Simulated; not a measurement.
GaAs in space group P4_2/mnm (No. 136; Ga on 4g, As on 4f) at seven volumes, plane-wave PAW r²SCAN, shape and atoms relaxed at each. One row is withheld.

| V (Å³/atom) | P (GPa) | gap on the k-mesh (eV) |
|---|---|---|
| 21.851 | ? | ? |
| 22.571 | 4.68 | 1.21 |
| 23.291 | 2.15 | 1.18 |
| 24.012 | 0.00 | 1.02 |
| 24.732 | -1.83 | 0.79 |
| 25.452 | -3.37 | 0.57 |
| 26.173 | -4.67 | 0.36 |

Question: Fit the shown pressures and predict the withheld one.

Answer: P = (3/2)B₀(x^(7/2) − x^(5/2))[1 + (3/4)(B′ − 4)(x − 1)] with x = (V₀/V)^(2/3). Least squares on the six rows gives V₀ = 24.010 Å³/atom, B₀ = 65.8 GPa, B′ = 4.53. At V = 21.851, x = 1.0648 and P = 7.68 GPa. The run itself gave 7.66 GPa.

Question: Do the same for the gap.

Answer: A parabola in y = ln(V/V₀) gives E_g = 1.00 + (-5.4)y + (-27)y² eV; at y = -0.0942 that is 1.27 eV. The run gave 1.18 eV, so one smooth curve does not hold; the edges may move to other bands or points.

The start of the workflow was typed in or built on a structure type; neither database checked (COD, Materials Project) lists it. It is not the phase usual at ambient conditions (space group No. 216). Symmetry was held in the r²SCAN relaxation; its stability against distortions is not shown here. The volume moved by 17 % from the start of the relaxation. Spin–orbit coupling is left out wherever it is not named.

Potentials: the later of the program's two PAW sets.
